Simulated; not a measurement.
**From formation energies to a reaction energy: CdSnO2**

Computed with DFT PBE, scalar-relativistic, plane waves, PAW. All cells share a 420 eV cutoff and Γ-centred k meshes spaced at most about 0.3 Å⁻¹ (about 0.25 or finer for metals, 2π included). No spin polarisation.

Energies over the elements count from the elements' standard structures at the same level (O₂ as a molecule), with no fitted energy shifts. The references include grey tin.

These are static total energies at zero pressure.

A trial structure of CdSnO2 (reached from: perovskite family, infinite layers; relaxed: space group P4/mmm (No. 123), a = 4.373 Å, c = 3.066 Å) has a formation energy of -0.747 eV/atom. At its composition the lowest mixture among the elements and 8 reference phases computed alike (others may be missing) consists of these:

```tsv
phase	source	ΔE_f (eV/atom)
Cd (solid)	element	-0.003
SnO2 (P4_2/mnm)	Materials Project	-1.612
```

The lowest database cell of Cd (-0.003) lies slightly below the reference, hence the non-zero entry.

Task: Write the balanced decomposition and find its energy per atom, per formula unit and per mole of formula units.

Result: Balancing Cd, Sn and O gives CdSnO2 → Cd + SnO2. The left side holds 4 atoms, and the products take 1/4 (Cd) and 3/4 (SnO2) of them. The mixture therefore lies at 1/4 × (-0.003) + 3/4 × (-1.612) = -1.210 eV/atom. The reaction energy is -1.210 − (-0.747) = -0.463 eV/atom. Times 4 atoms that is -1.852 eV per CdSnO2, and times 96.485 it is -179 kJ per mole of CdSnO2. Decomposition is downhill, so the trial structure is unstable against this mixture.
